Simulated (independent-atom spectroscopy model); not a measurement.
# X-ray reflectivity of Zr / SiC

Simulated: specular X-ray reflectivity by Parratt recursion with Névot-Croce roughness and Henke factors; no beam divergence or background; θ is the grazing angle of incidence, not 2θ. Photon energy 8047.8 eV; layers from the top.

```csv
layer,density (g/cm³),thickness (nm),roughness of its top (nm)
Zr,6.38,4.3,0.37
SiC,3.21,substrate,0.41
```

| θ (°) | log₁₀ R |
| --- | --- |
| 0.1 | -0.02 |
| 0.15 | -0.03 |
| 0.2 | -0.04 |
| 0.25 | -0.07 |
| 0.3 | -0.56 |
| 0.35 | -0.82 |
| 0.4 | -1.03 |
| 0.45 | -1.21 |
| 0.5 | -1.39 |
| 0.55 | -1.56 |
| 0.6 | -1.74 |
| 0.65 | -1.91 |
| 0.7 | -2.10 |
| 0.75 | -2.29 |
| 0.8 | -2.49 |
| 0.85 | -2.71 |
| 0.9 | -2.95 |
| 0.95 | -3.19 |
| 1 | -3.44 |
| 1.05 | -3.65 |
| 1.1 | -3.78 |
| 1.15 | -3.81 |
| 1.2 | -3.78 |
| 1.25 | -3.73 |
| 1.3 | -3.70 |
| 1.35 | -3.68 |
| 1.4 | -3.68 |
| 1.45 | -3.71 |
| 1.5 | -3.75 |
| 1.55 | -3.80 |
| 1.6 | -3.88 |
| 1.65 | -3.97 |
| 1.7 | -4.07 |
| 1.75 | -4.19 |
| 1.8 | -4.33 |
| 1.85 | -4.49 |
| 1.9 | -4.66 |
| 1.95 | -4.84 |
| 2 | -5.02 |
| 2.05 | -5.17 |
| 2.1 | -5.26 |
| 2.15 | -5.28 |
| 2.2 | -5.25 |
| 2.25 | -5.20 |
| 2.3 | -5.16 |
| 2.35 | -5.14 |
| 2.4 | -5.13 |
| 2.45 | -5.14 |
| 2.5 | -5.17 |
| 2.55 | -5.21 |

The reflectivity stays below one half from 0.3° on. Away from its ends the grid shows 2 minima deeper than 0.02 in log₁₀ R, and log₁₀ R is -5.2 at 2.55°.
